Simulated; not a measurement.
Re:
```
Re
1.0
    0.00000     2.79717     2.79717
    2.79717     0.00000     2.79717
    2.79717     2.79717     0.00000
Re
2
Direct
  0.00000   0.00000   0.00000
  0.25000   0.25000   0.25000
```

Relaxed with PBEsol. Special points in fractions of this cell's reciprocal vectors: Γ (0.000, 0.000, 0.000); X (0.500, 0.000, 0.500); U (0.625, 0.250, 0.625); K (0.375, 0.375, 0.750); L (0.500, 0.500, 0.500); W (0.500, 0.250, 0.750).

### Question
List the band energies nearest the Fermi level at these points for the unnamed program at the PBEsol level (PAW).

### Answer
In eV from the Fermi level; about four levels below and three above (degenerate sets whole), none deeper than 8.9 eV; points with the same levels are listed once.

| k | below | above |
|---|---|---|
| Γ | -3.07 -3.07 -2.23 -2.23 -2.23 | 0.71 0.71 0.71 |
| X | -2.42 -2.42 -1.88 -1.88 | 0.01 0.01 3.81 3.81 |
| U | -1.91 -0.51 -0.40 -0.07 | 2.64 3.62 4.15 |
| L | -2.77 -2.77 -2.48 -2.48 -0.86 | 1.81 1.81 3.42 3.42 |
| W | -0.83 -0.83 -0.78 -0.78 | 3.98 3.98 4.34 4.34 |

Space group Fd-3m (diamond). The start of the workflow was typed in or built on a structure type; neither database checked (COD, Materials Project) lists it. It is not the phase usual at ambient conditions (space group No. 194). Symmetry was held in the PBEsol relaxation. At this level the phase is mechanically unstable. No spin polarisation was allowed. Spin–orbit coupling is left out wherever it is not named.

Potentials: the earlier of the program's two PAW sets. The files were generated under PBE; for other functionals the program regenerates the frozen cores, and for LDA and PBEsol the local potential too.
